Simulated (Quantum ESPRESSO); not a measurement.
Field gradients of RbSrCO3F from the PAW reconstruction of the field gradient on a scalar-relativistic PBE ground state (a modified build of Quantum ESPRESSO, JTH datasets). The input of pw.x:

```
&CONTROL
  calculation = 'scf'
  prefix = 'x'
  pseudo_dir = './pseudo'
  outdir = './out'
  tprnfor = .true.
/
&SYSTEM
  ibrav = 0
  nat = 7
  ntyp = 5
  ecutwfc = 45
  ecutrho = 180
  occupations = 'fixed'
  nbnd = 28
/
&ELECTRONS
  conv_thr = 1e-11
/
ATOMIC_SPECIES
Rb 85.468 Rb.GGA_PBE-JTH.UPF
Sr 87.620 Sr.GGA_PBE-JTH.UPF
C 12.011 C.GGA_PBE-JTH.UPF
O 15.999 O.GGA_PBE-JTH.UPF
F 18.998 F.GGA_PBE-JTH.UPF
CELL_PARAMETERS angstrom
    5.374840008107     0.000000000000     0.000000000000
   -2.687420004054     4.654747988298     0.000000000000
    0.000000000000     0.000000000000     4.865270000000
ATOMIC_POSITIONS crystal
Rb     0.666667000000     0.333333000000     0.000000000000
Sr     0.000000333333    -0.000000333333     0.500000000000
C      0.333333666667     0.666666333333     0.500000000000
O      0.473352000000     0.946703000000     0.500000000000
O      0.473352000000     0.526648000000     0.500000000000
O      0.053297000000     0.526648000000     0.500000000000
F      0.000000333333    -0.000000333333     0.000000000000
K_POINTS automatic
5 5 5 0 0 0
```
The geometry is a computed Materials Project entry, not a measured one. It is RbSrCO3F in P-6m2; whether this form has been observed was not checked. Stability against distortions was not tested. Forces on the atoms reach 0.34 eV/Å at this level.

Vzz is the sum of three terms, each taken along its main axis: the smooth valence density, the ions (nucleus and frozen core) with the augmentation charges of all other spheres, and the all-electron minus smooth density in the atom's own sphere. The split hangs on the datasets.  Cores are frozen. Against all-electron runs on small test molecules, this scheme's |Vzz| missed by +9 % on C, −2 to +6 % on O, −6 to +4 % (−29 % in KF) on F. Rb, Sr had no test against all-electron runs.

| site | smooth valence density | ions and other spheres | own sphere | Vzz (a.u.) |
|---|---|---|---|---|
| Rb (atom 1) | -0.103 | 0.089 | ? | ? |
| Sr (atom 2) | 0.037 | -0.038 | ? | ? |
| C (atom 3) | 1.403 | -1.210 | ? | ? |
| O (atoms 4, 5, 6) | -0.291 | 0.582 | ? | ? |
| F (atom 7) | -0.322 | 0.342 | ? | ? |

**Question.** Some entries are withheld; supply them.

**Answer.** 
- Rb (atom 1), own sphere: -0.413
- Rb (atom 1), Vzz (a.u.): -0.426
- Sr (atom 2), own sphere: -0.146
- Sr (atom 2), Vzz (a.u.): -0.147
- C (atom 3), own sphere: 0.175
- C (atom 3), Vzz (a.u.): 0.368
- O (atoms 4, 5, 6), own sphere: 0.865
- O (atoms 4, 5, 6), Vzz (a.u.): 1.156
- F (atom 7), own sphere: 0.046
- F (atom 7), Vzz (a.u.): 0.065
